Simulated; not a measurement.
RhCl3:
```xyz
8
Lattice="3.0033 5.2016 0.0000 -3.0033 5.2016 0.0000 -1.8884 0.0000 5.9366" Properties=species:S:1:pos:R:3 pbc="T T T"
Rh     0.0000     8.6695     0.0000
Rh     0.0000     1.7337     0.0000
Cl     1.0551     3.3731     1.3115
Cl    -2.9435     7.0300     4.6251
Cl    -2.9435     3.3731     4.6251
Cl     1.0551     7.0300     1.3115
Cl     0.2257     5.2016     4.6205
Cl    -2.1141     5.2016     1.3161
```

Relaxed with r²SCAN. Special points in fractions of this cell's reciprocal vectors: Γ (0.000, 0.000, 0.000); Y (0.500, 0.500, 0.000); M (0.500, 0.500, 0.500); A (0.000, 0.000, 0.500); L2 (0.000, 0.500, 0.500); V2 (0.000, 0.500, 0.000).

Question: List the band energies nearest the valence-band maximum at these points for the unnamed program at the r²SCAN level (PAW).

Answer: In eV from the valence-band maximum; about four levels below and three above (degenerate sets whole), none deeper than 8.9 eV; points with the same levels are listed once.

```csv
k,below,above
Γ,-0.71 -0.63 -0.34 -0.30,1.96 2.06 2.27
Y,-0.59 -0.44 -0.36 0.00,1.96 2.19 2.25
M,-0.62 -0.40 -0.18 -0.14,1.84 2.03 2.10
A,-0.70 -0.39 -0.36 -0.32,1.99 2.08 2.32
L2,-0.62 -0.46 -0.24 -0.10,1.90 2.15 2.21
V2,-0.62 -0.37 -0.33 -0.03,1.98 2.02 2.15
```

Space group C2/m. The workflow started from a Materials Project entry (that database holds measured and hypothetical structures alike); the Crystallography Open Database files this formula in space group No. 12, but the cells were not matched. Its standing as an ambient phase is unchecked. The r²SCAN relaxation kept the symmetry of its start; whether a distortion lowers the energy is not shown. No spin polarisation was allowed. A crystal of weakly bound layers computed without a dispersion correction: the cell and the soft elastic constants depend strongly on that. Spin–orbit coupling is left out wherever it is not named.

Potentials: the later of the program's two PAW sets.
